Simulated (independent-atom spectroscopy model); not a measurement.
**MgCu₆OF₁₁: electron backscattering and penetration**

Material: MgCu₆OF₁₁, density 4.432 g/cm³ (from a DFT-relaxed cell). Monte Carlo simulation with 6000 electron tracks, free-atom Dirac elastic cross sections and the Joy-Luo stopping power; no straggling, secondaries or channelling.

Beam tilt 70° from the normal.

| beam (keV) | backscatter coefficient | mean exit energy / beam energy | depth holding 99 % of tracks (nm) | median deposition depth (nm) | radius holding 90 % of exits (nm) |
| --- | --- | --- | --- | --- | --- |
| 3 | 0.51 | 0.74 | 78 | 17 | 55 |
| 7 | 0.53 | 0.78 | 300 | 71 | 200 |
| 50 | 0.54 | 0.80 | 8400 | 2200 | 5500 |

Run: 0.89 s of CPU time on 1 thread of Intel(R) Xeon(R) Processor @ 2.60GHz (shared host), peak memory 0.87 GiB.
